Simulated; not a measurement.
CaAu2 single point

input.yaml

```yaml
crystal:
  lattice:
    - [0.0, 3.110725, 3.110725]
    - [3.110725, 0.0, 3.110725]
    - [3.110725, 3.110725, 0.0]
  atoms:
    - { symbol: Ca, position: [0.0, 0.0, 0.0] }
    - { symbol: Au, position: [0.25, 0.25, 0.25] }
    - { symbol: Au, position: [0.75, 0.75, 0.75] }
  symmetry: { tolerance: 0.0003 }
kpoints:
  mp_grid: { grid: [9, 9, 9], shift: [0, 0, 0] }
  band_path:
    path:
      - [0.0, 0.0, 0.0]
      - [0.5, 0.0, 0.5]
      - [0.625, 0.25, 0.625]
      - [0.375, 0.375, 0.75]
      - [0.0, 0.0, 0.0]
      - [0.5, 0.5, 0.5]
      - [0.5, 0.25, 0.75]
      - [0.5, 0.0, 0.5]
    npoints: 8
magnetization:
  spin_polarized: false
scf:
  occupations: { method: fermi_dirac }
  lower_state_search: "off"
  max_iter: 200
hamiltonian:
  pseudopotentials: { kind: paw }
  xc: pbe
basis:
  ecutwfc: 420
  fft_grid_basis: typed
output:
  forces: true
  stress: true
  eigenvalues: true
  bader: true
  populations: true
  elf: true
  write_potential: true
  volumetric_format: npy
  dos:
    e_range: [-12, 8]
    de: 0.05
    projected: { site_lists: { Au: [Au], Ca: [Ca] } }
checkpoint:
  read: saved_state
```

The run starts from an earlier solution of this cell. 

Excerpt of what it printed:

```
Pseudopotentials: kind: paw
Pseudopotential: Ca, paw, valence charge 10, recommended cutoff 420 eV (normal), Ca.paw
Pseudopotential: Au, paw, valence charge 19, recommended cutoff 420 eV (normal), Au.paw
Functional definition: PBE
  exchange = pbe_x(kappa = kappa, mu = beta*pi^2/3)
  correlation = pbe_c(beta = beta)
Crystal: 3 atoms, lattice volume = 60.203 Å³
Basis set: ecut = 420 eV, 1243 PW (Γ), exchange–correlation on 60×60×60 points (8 copies of the dense FFT grid, shifted against one another)
Bands: 29, of which v1, the nominal top of the filled ones, is band 24 counted from 1 (23 counted from 0)
Symmetry: 48 space group operations
Space group: Fm-3m (ITA 225), of the structure as read, at distance tolerance 1.2e-3 Å
k-points: 35 of 729
Initial density: read from a saved state, or passed on in memory by an earlier SCF of this step, an earlier step, the calling program or the single point that the run made first
Functional: x = pbe(κ = 0.804, μ = 0.2195), c = pbe(β = 0.0667)
SCF iter   1: F=—  Δρ=9.63e-4  dr2=4.80e-4
SCF iter   2: F=—  Δρ=3.86e-4  dr2=4.94e-5
SCF iter   3: F=—  Δρ=1.41e-4  dr2=6.75e-6
SCF iter   4: F=—  Δρ=3.29e-5  dr2=1.25e-6
SCF iter   5: F=—  Δρ=1.78e-5  dr2=2.86e-7
SCF iter   6: F=-28115.6251 eV  Δρ=5.45e-6  dr2=2.29e-8
Free energy (F): -28115.6251 eV
Harris-Foulkes:  -28115.6251 eV  (|F-HF|=8.81e-9)
Internal energy: -28115.6025 eV  (E = F + TS)
E sigma→0 (E₀):  -28115.6138 eV
Entropy (-TS):   -0.0227 eV (-7.550 meV/atom)
Fermi energy:    14.9699 eV
--- Per-component energies (eV) ---
  E_band       = -691.8369
  E_kinetic    = 1504.7785
  E_local      = -5075.4709  (includes V_loc(G=0)·N_el)
  E_nonlocal   = 209.2738
  E_hartree    = 2094.9919
  E_xc         = -599.2160
  E_vxc        = -729.4782  (∫ρ·V_xc dr)
  E_paw        = -20272.7077  (= ΣΔE_a)
  E_vpaw       = -790.9154  (= ΣTr[D̂ρ^β])
  E_aug_tail   = 0.0028  (compensation charges beyond the density's cutoff)
  E_ewald      = -5977.2550
  E_smearing   = -0.0227  (= −TS)
--- Stress (GPa, compression-positive) ---
       23.8984       0.0000       0.0000
        0.0000      23.8984       0.0000
        0.0000       0.0000      23.8984
  P = ⅓ Tr σ = 23.8984 GPa (238.984 kbar)
--- Löwdin populations: 3 sites ---
  site symbol       q [e]
     0     Ca      8.7079
     1     Au     19.3588
     2     Au     19.3588
  spilling = 0.0120 (of n_electrons = 48.0000)
```

Origin: a known structure type with other elements, at an estimated volume, so it need not be a known compound. Caveats: atoms or cell far from equilibrium.

Time and hardware: the run behind this (3 atoms in its input) needed 15 s (wall time) on one thread (processor not recorded). The program was a development build.
